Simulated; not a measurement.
The relaxed structure here is a generated cell of Co: the first start was made by a random draw of sites in a space group, and the end was not matched to a known phase here, so it may be hypothetical. Known forms of Co include space group No. 194.

One stationary structure of Co. Space group P6/mmm (No. 191), AFLOW prototype A_hP1_191_a (A_f, as in Sn). These are PBE (plane waves to 420 eV, PAW, scalar-relativistic) values and carry that method's errors.

```cif
data_Co
_chemical_formula_sum 'Co1'
_space_group_name_H-M_alt 'P6/mmm'
_space_group_IT_number 191
_space_group_name_Hall '-P 6 2'
_cell_length_a 2.45172
_cell_length_b 2.45172
_cell_length_c 2.30857
_cell_angle_alpha 90.000
_cell_angle_beta 90.000
_cell_angle_gamma 120.000
loop_
_atom_site_label
_atom_site_type_symbol
_atom_site_symmetry_multiplicity
_atom_site_Wyckoff_symbol
_atom_site_fract_x
_atom_site_fract_y
_atom_site_fract_z
_atom_site_occupancy
Co1 Co 1 a 0.00000 0.00000 0.00000 1
```

```json
{
 "volume_per_atom": "12.02 Å³",
 "band_gap": "no gap (metallic)",
 "Density of states at the Fermi level": "about 1.6 states/eV/atom (0.05 eV Fermi–Dirac broadening, 22×22×20 k-mesh)",
 "magnetic_moment": "net 1.79 μB/atom, ferromagnetic",
 "shortest_distances": "Co–Co 2.31 Å",
 "k-mesh": "22×22×20"
}
```

Spin state reached: ferromagnetic (net 1.79 μB/atom), from parallel starting moments; other spin orders were not run from this start.

The run could not lose the symmetry of its start, so the end can be a saddle point.
